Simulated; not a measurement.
ZnO (rock salt, Fm-3m), a = b = c = 4.3299 Å, α = β = γ = 90.00°; the cell used has 2 atoms.

Relaxed with PBE. PBE (plane waves, PAW) gives a gap of 0.75 eV.

**Question.** What gap does HSE06 give on the same cell (PAW)?

**Answer.** 2.49 eV, 1.73 eV more. The hybrid was solved on a coarser mesh and at special points; its gap is the smallest among all of these.

```csv
k,v1 PBE,c1 PBE,v1 HSE06,c1 HSE06
Γ,-1.24,0.75,-1.07,2.48
X,-2.60,4.10,…,…
L,0.00,5.40,…,…
W,-2.07,6.64,…,…
K,-1.38,5.90,…,…
```

**Question.** Top valence (v1) and lowest conduction level (c1) in eV from each method's valence maximum (which need not be a listed point): supply the withheld HSE06 values.

**Answer.** 
- X, v1 HSE06: -2.56
- X, c1 HSE06: 6.20
- L, v1 HSE06: 0.00
- L, c1 HSE06: 7.19
- W, v1 HSE06: -2.18
- W, c1 HSE06: 8.86
- K, v1 HSE06: -1.44
- K, c1 HSE06: 8.06

Cost on shared cores: the PBE run (SCF on a 11×11×11 mesh, then bands and DOS) roughly 6 core-seconds, the HSE06 run (SCF on 8×8×8, then a few points) about 50 core-seconds (a rough figure); the tasks are unlike.

This is a known high-pressure phase of the composition, computed here at zero pressure and temperature. Symmetry was held in the PBE relaxation; phonons on a q-mesh show no instability.

Potentials: the later of the program's two PAW sets.
